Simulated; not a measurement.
**Polymorphs and borrowed structures of KHF₂**

KHF₂ was placed in 5 structures, taken from a database of computed structures, borrowed from other compounds or built from prototypes, and relaxed with PBEsol and then r2SCAN+rVV10 in a plane-wave code, symmetry kept. Energies are static, from a final single point; gaps are the least over its mesh and special points. Computed values for non-magnetic cells; some structures come from databases, others from prototypes and may be hypothetical.

| start | ends in | volume (Å³/atom) | energy, r2SCAN+rVV10 (meV/atom) | gap, r2SCAN+rVV10 (eV) | shaken (PBEsol) |
| --- | --- | --- | --- | --- | --- |
| GaCuS2 type (No. 122) | I-42d | 10.32 | 533 | 6.14 | falls 473 meV |
| MgZrN2 type (No. 141) | I4_1/amd | 13.11 | 146 | 7.02 | falls 124 meV |
| LiScO2 type (No. 141) | I4_1/amd | 13.11 | 146 | 7.02 | falls 124 meV |
| KCrO2 type (No. 194) | P6_3/mmc | 10.65 | 1146 | 3.41 | falls 1071 meV |
| database cell I4/mcm (8 atoms) | I4/mcm | 12.92 | 0 | 8.01 | returns (8 atoms) |

Energies count from the lowest cell; the last column tells what a randomly displaced small cell does when relaxed without symmetry, which tests only the distortions that fit it.

Of the symmetric cells the lowest is the one started from database cell I4/mcm (8 atoms), which ends in I4/mcm (No. 140), 146 meV an atom below the next (LiScO2 type (No. 141)). Other structures, not tried here, could lie lower.

The start from MgZrN2 type (No. 141) relaxes into the same structure as LiScO2 type (No. 141). The falls are PBEsol's, in meV an atom on the shaken cell's own mesh; a cell that falls isn't a minimum, and its place in the table may change once it distorts.

The cells in order of energy (the first three):
- database cell I4/mcm (8 atoms): I4/mcm, 12.92 Å³ an atom. K has 8 F at 2.71 Å; H has 2 F at 1.14 Å; F has 1 H at 1.14 Å and 4 K at 2.71 Å.
- LiScO2 type (No. 141): I4_1/amd, 13.11 Å³ an atom. Around K lie 6 F at 2.51–2.76 Å; around H lie 2 F at 1.14 Å; around F lie 1 H at 1.14 Å and 3 K at 2.51–2.76 Å.
- GaCuS2 type (No. 122): I-42d, 10.32 Å³ an atom. K has 12 F at 2.65–3.13 Å; H has 4 F at 1.52 Å; F has 2 H at 1.52 Å and 6 K at 2.65–3.13 Å.

The lowest symmetric cell:
```
K H F
1.0
    -2.78646    2.78646    3.32786
     2.78646   -2.78646    3.32786
     2.78646    2.78646   -3.32786
K H F
2 2 4
Direct
  0.75000 0.75000 0.00000
  0.25000 0.25000 0.00000
  0.50000 0.00000 0.50000
  0.00000 0.50000 0.50000
  0.35560 0.85560 0.21121
  0.85560 0.64440 0.50000
  0.64440 0.14440 0.78879
  0.14440 0.35560 0.50000
```

Wall time of the runs with 8 atoms in the input: r2SCAN+rVV10 single point (5 runs), 5.2 to 30 s each; r2SCAN+rVV10 relaxation (5 runs), 12 to 90 s each; PBEsol relaxation (10 runs), 9 s to 8.8 min each. They ran on 4 threads of various Arm Neoverse and Intel Xeon processors. Launch command: `dft run input.yaml --threads 4 --pin off --max-ram 4608MiB --backend cpu --events-out ev --progress --plain --runs-dir out`. This isn't a like-for-like benchmark. The hosts were shared with other jobs. The program was a development build.
